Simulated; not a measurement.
A geometry of FeNi away from equilibrium: step 16 of the relaxation of a generated cell, FeNi placed in the AFLOW prototype AB_hP8_186_ab_ab (B5, as in SiC). All values below come from PBEsol (plane waves to 420 eV, PAW, scalar-relativistic). Γ-centred k-mesh 12×12×3 on the run's cell (coarser than for final values), Fermi–Dirac smearing 0.05 eV.

```xyz
8
Lattice="2.6490 0.0000 0.0000 -1.3245 2.2941 0.0000 0.0000 0.0000 14.1965" Properties=species:S:1:pos:R:3:forces:R:3 pbc="T T T" free_energy=-41008.606 pressure_GPa=30.0
Fe     0.0000     0.0000    -0.3308    0.0000    0.0000   -0.1663
Fe     0.0000     0.0000     6.7674    0.0000    0.0000   -0.1663
Fe     1.3245     0.7647    10.3182    0.0000    0.0000   -0.1768
Fe     0.0000     1.5294     3.2199    0.0000    0.0000   -0.1768
Ni     0.0000     0.0000    11.8678    0.0000    0.0000    0.1721
Ni     0.0000     0.0000     4.7695    0.0000    0.0000    0.1721
Ni     1.3245     0.7647     8.3214    0.0000    0.0000    0.1709
Ni     0.0000     1.5294     1.2232    0.0000    0.0000    0.1709
```

Positions in Å, forces in eV/Å, free energy of the cell in eV (comparable only within this code, potentials and settings). Largest force: 0.18 eV/Å, on Fe3, Fe4, Ni5, Ni6, Ni7, Ni8 (atoms numbered as listed); the geometry lies 0.58 eV/atom above the end of its relaxation.

Spin-polarised start, with parallel moments on Fe, Ni.

Spin state reached: antiferromagnetic (net 0.00 μB/atom), from parallel starting moments; other spin orders were not run from this start.

The run could not lose the symmetry of its start, so the end can be a saddle point.

The end of the path is a generated cell of FeNi: the first start was made by placing the elements on the sites of a structure type, and the end was not matched to a known phase here, so it may be hypothetical.
